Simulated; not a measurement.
The relaxed structure here is a generated cell of Rh: the first start was made by placing the elements on the sites of a structure type, and the end was not matched to a known phase here, so it may be hypothetical. Known forms of Rh include space group No. 225.

One stationary structure of Rh. Computed with PBE (plane waves to 420 eV, PAW, scalar-relativistic).

```cif
data_Rh8
_chemical_formula_sum 'Rh8'
_space_group_name_H-M_alt 'P 1'
_space_group_IT_number 1
_cell_length_a 4.88283
_cell_length_b 4.88283
_cell_length_c 4.88283
_cell_angle_alpha 90.000
_cell_angle_beta 90.000
_cell_angle_gamma 90.000
loop_
_space_group_symop_operation_xyz
  'x, y, z'
loop_
_atom_site_label
_atom_site_type_symbol
_atom_site_fract_x
_atom_site_fract_y
_atom_site_fract_z
_atom_site_occupancy
Rh1 Rh 0.25000 0.00000 0.50000 1
Rh2 Rh 0.75000 0.00000 0.50000 1
Rh3 Rh 0.00000 0.50000 0.25000 1
Rh4 Rh 0.00000 0.50000 0.75000 1
Rh5 Rh 0.50000 0.25000 0.00000 1
Rh6 Rh 0.50000 0.75000 0.00000 1
Rh7 Rh 0.00000 0.00000 0.00000 1
Rh8 Rh 0.50000 0.50000 0.50000 1
```

Find the space group and the Wyckoff positions (tolerance 0.01 Å).

Space group Pm-3n (No. 223); a = 4.883 Å, b = 4.883 Å, c = 4.883 Å, α = 90.00°, β = 90.00°, γ = 90.00°

```
atom  site  symmetry       x       y       z
----  ----  --------  ------  ------  ------
Rh      6c     -4m.2  0.0000  0.5000  0.2500
Rh      2a      m-3.  0.0000  0.0000  0.0000
```

Give the shortest distances between elements (the closest pairs, up to four, under 3.6 Å).

Rh–Rh 2.44 Å.

```yaml
volume_per_atom: 14.55 Å³
density: 11.74 g/cm³
band_gap: no gap (metallic)
Density of states at the Fermi level: about 2.1 states/eV/atom (0.05 eV Fermi–Dirac broadening, 10×10×10 k-mesh)
```

No spin polarisation in the result.

The run could not lose the symmetry of its start, so the end can be a saddle point.

All atoms sit on sites fixed by symmetry, so only the cell could relax.
